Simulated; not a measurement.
A distorted cell of HgSe (zinc blende):

```xyz
2
Lattice="0.0000 3.1300 3.1300 3.1300 0.0000 3.1300 3.1300 3.1300 0.0000" Properties=species:S:1:pos:R:3 pbc="T T T"
Se     4.2273     4.2273     4.2273
Hg     0.0000     0.0000     0.0000
```

Method: PBE (plane waves to 420 eV, PAW, scalar-relativistic). k mesh 10×10×10 (Γ-centred), Fermi-Dirac smearing 0.05 eV. Energies are smeared free energies. Compression counts positive. With partly filled bands, energies and forces of such displacements shift with the k mesh and the smearing. At this level the bands of HgSe touch or barely overlap. HgSe was relaxed with its symmetry unable to fall. Spin-orbit coupling is left out, though Hg is heavy. The relaxed volume of HgSe is well above the measured one; the method has no dispersion term.

### Question
Predict the force on every atom, in eV/Å.

### Answer
```tsv
atom	Fx	Fy	Fz
Se1	0.160	0.160	0.160
Hg2	-0.160	-0.160	-0.160
```

### Question
Give the stress tensor in GPa and the pressure.

### Answer
```
    2.6     -1.2     -1.2
   -1.2      2.6     -1.2
   -1.2     -1.2      2.6
```
The pressure, a third of the trace, is 2.6 GPa.

### Question
In it atom 1 sits (-0.468, -0.468, -0.468) Å away from its relaxed site. What is its energy relative to the relaxed cell?

### Answer
293 meV/cell.

(A displaced cell: forces are minus the slopes of the energy, force constants its curvatures, and phonons follow from these.)
